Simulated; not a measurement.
IrOs3:
```
IrOs3
1.0
    3.83358     0.00000     0.00000
    0.00000     3.83358     0.00000
    0.00000     0.00000     3.83358
Os Ir
3 1
Direct
  0.00000   0.50000   0.50000
  0.50000   0.50000   0.00000
  0.50000   0.00000   0.50000
  0.00000   0.00000   0.00000
```

Relaxed with r²SCAN.

Q: Map the electron localisation function on the plane through (0.000, 0.500, 0.500) spanned by u = [1, 1, 0] and v = [1, 0, 1] in lattice vectors, from DFT-r²SCAN with PAW potentials.

A: x is the fraction of u, y of v (the angle between them is 60°; rows are the nearest grid lines); atoms in the plane: Os at (0.00, 0.00), Os at (0.00, 0.50), Os at (0.50, 0.00), Ir at (0.50, 0.50).
```
y \ x   0.000  0.0741  0.185  0.259  0.370  0.444  0.556  0.630  0.741  0.815  0.926   1.00
------  -----  ------  -----  -----  -----  -----  -----  -----  -----  -----  -----  -----
1.00    0.360   0.596  0.325  0.386  0.539  0.540  0.540  0.539  0.386  0.325  0.596  0.360
0.926   0.596   0.583  0.377  0.333  0.314  0.572  0.578  0.579  0.296  0.337  0.526  0.596
0.852   0.459   0.524  0.311  0.279  0.312  0.274  0.508  0.498  0.280  0.384  0.283  0.459
0.778   0.350   0.285  0.269  0.358  0.323  0.365  0.258  0.275  0.369  0.356  0.372  0.350
0.704   0.318   0.367  0.350  0.341  0.321  0.317  0.353  0.344  0.359  0.312  0.309  0.318
0.630   0.539   0.314  0.360  0.276  0.524  0.565  0.375  0.292  0.279  0.374  0.579  0.539
0.556   0.540   0.572  0.285  0.317  0.565  0.515  0.583  0.375  0.334  0.334  0.578  0.540
0.444   0.540   0.578  0.334  0.334  0.375  0.583  0.515  0.565  0.317  0.285  0.572  0.540
0.370   0.539   0.579  0.374  0.279  0.292  0.375  0.565  0.524  0.276  0.360  0.314  0.539
0.296   0.318   0.309  0.312  0.359  0.344  0.353  0.317  0.321  0.341  0.350  0.367  0.318
0.222   0.350   0.372  0.356  0.369  0.275  0.258  0.365  0.323  0.358  0.269  0.285  0.350
0.148   0.459   0.283  0.384  0.280  0.498  0.508  0.274  0.312  0.279  0.311  0.524  0.459
0.0741  0.596   0.526  0.337  0.296  0.579  0.578  0.572  0.314  0.333  0.377  0.583  0.596
0.000   0.360   0.596  0.325  0.386  0.539  0.540  0.540  0.539  0.386  0.325  0.596  0.360
```

The density is the valence pseudo-density with augmentation charge, so density and ELF within about 1 Å of a nucleus are not all-electron values.

Space group Pm-3m (Cu3Au type). The start of the workflow was typed in or built on a structure type; neither database checked (COD, Materials Project) lists it. Whether it is the stable phase at ambient conditions was not checked. Symmetry was held in the r²SCAN relaxation; whether a distortion lowers the energy is not shown. No spin polarisation was allowed. Scalar-relativistic: spin–orbit coupling is off unless named, which matters more the heavier the elements.

Potentials: the earlier of the program's two PAW sets. The files were generated under PBE; for other functionals the program regenerates the frozen cores, and for LDA and PBEsol the local potential too.
